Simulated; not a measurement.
### Question
ZnRh (CsCl type, space group No. 221) is relaxed with DFT-PBEsol with PAW potentials. What lattice parameters of the conventional cell result?

### Answer
a = 2.973 Å.

Space group Pm-3m (CsCl type). The workflow started from a Materials Project entry (that database holds measured and hypothetical structures alike); the Crystallography Open Database copy checked does not list it. With Zn and Rh taken as one species the cell has the higher symmetry Im-3m, so it may be an ordered model of a mixed-site phase. Whether it is the stable phase at ambient conditions was not checked. The PBEsol relaxation kept the symmetry of its start; of distortions, only those at the zone centre were tested. No spin polarisation was allowed.

Potentials: the later of the program's two PAW sets.
